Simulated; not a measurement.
According to plane-wave PAW r²SCAN, Yb in the fcc (Cu type) structure (Fm-3m) relaxes to a = 5.199 Å. Yb has 12 nearest neighbours from 3.68 Å (cuboctahedral).

Electronic character: metallic (no gap). The magnetic state found is non-magnetic (starting moments vanished).

Its a lies well below the tabulated measured value of 5.49 Å. The 4f shell stays nearly full (13.8 electrons), as in divalent ytterbium, so a change of valence does not explain the short a.

The r²SCAN relaxation kept the symmetry of its start. The workflow began spin-polarised and lost its moments. The volume moved by -15 % from the start of the relaxation. The 4f shell is in the valence. No Hubbard U is applied. Spin–orbit coupling is left out wherever it is not named.

Potentials: the later of the program's two PAW sets.
